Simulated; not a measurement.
Data:

BaSe:
```cif
data_Ba4Se4
_chemical_formula_sum 'Ba4 Se4'
_space_group_name_H-M_alt 'Fm-3m'
_space_group_IT_number 225
_space_group_name_Hall '-F 4 2 3'
_cell_length_a 6.48056
_cell_length_b 6.48056
_cell_length_c 6.48056
_cell_angle_alpha 90.000
_cell_angle_beta 90.000
_cell_angle_gamma 90.000
loop_
_atom_site_label
_atom_site_type_symbol
_atom_site_symmetry_multiplicity
_atom_site_Wyckoff_symbol
_atom_site_fract_x
_atom_site_fract_y
_atom_site_fract_z
_atom_site_occupancy
Ba1 Ba 4 a 0.00000 0.00000 0.00000 1
Se1 Se 4 b 0.50000 0.50000 0.50000 1
```
(The calculation used a cell of 2 atoms; values per cell refer to that cell.)

This is the LDA-relaxed structure.

Task: All from LDA (plane waves, PAW), unless another level is named. Predict the electron effective mass.

Result: 0.28, 0.28, 1.3 mₑ (principal values).

Task: Predict the formation energy from the elements (no fitted shifts).

Result: -2.10 eV/atom.

Task: Next, the hole effective mass, band 2 of 3 at the edge?

Result: 1.9 along [100], 0.47 along [110], 0.63 along [111] (mₑ).

Task: And the hole effective mass, band 3 of 3 at the edge?

Result: 0.17 along [100], 0.23 along [110], 0.27 along [111] (mₑ).

Task: And the conduction-band minimum?

Result: at X (3 equivalent valleys).

Task: And the weight of the valence-edge state by species (Voronoi cells)?

Result: Se 91 %, Ba 9 %.

Symmetry was held in the LDA relaxation; phonons on a q-mesh show no instability. The references are the lowest solids computed at this level, not always the standard phases. Spin–orbit coupling is left out wherever it is not named.

Potentials: the later of the program's two PAW sets.

Edges and masses are those of Kohn–Sham bands, whose gap is no quasiparticle gap.
